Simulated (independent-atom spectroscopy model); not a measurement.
X-ray reflectivity of ZrO₂ / NiO / InP

Model calculation of the specular X-ray reflectivity by Parratt recursion with Névot-Croce roughness and Henke factors; no beam divergence or background; θ is the grazing angle of incidence, not 2θ. Photon energy 8047.8 eV; layers from the top.

```csv
layer,density (g/cm³),thickness (nm),roughness of its top (nm)
ZrO₂,4.89,12.4,0.85
NiO,5.84,32,0.29
InP,4.81,substrate,0.27
```

(θ (°), log₁₀ R): (0.070, -0.01), (0.090, -0.01), (0.110, -0.01), (0.130, -0.02), (0.150, -0.02), (0.170, -0.02), (0.190, -0.03), (0.210, -0.03), (0.230, -0.04), (0.250, -0.05), (0.270, -0.06), (0.290, -0.09), (0.310, -0.14), (0.330, -0.46), (0.350, -1.11), (0.370, -1.66), (0.390, -1.26), (0.410, -1.23), (0.430, -1.64), (0.450, -1.57), (0.470, -1.49), (0.490, -1.75), (0.510, -2.17), (0.530, -2.10), (0.550, -2.07), (0.570, -2.41), (0.590, -2.98), (0.610, -2.65), (0.630, -2.50), (0.650, -2.74), (0.670, -3.06), (0.690, -2.77), (0.710, -2.57), (0.730, -2.66), (0.750, -2.96), (0.770, -3.09), (0.790, -2.90), (0.810, -2.86), (0.830, -3.09), (0.850, -3.59)

The reflectivity stays below one half from 0.33° on. Away from its ends the grid shows 6 minima deeper than 0.02 in log₁₀ R, and log₁₀ R is -3.6 at 0.85°.
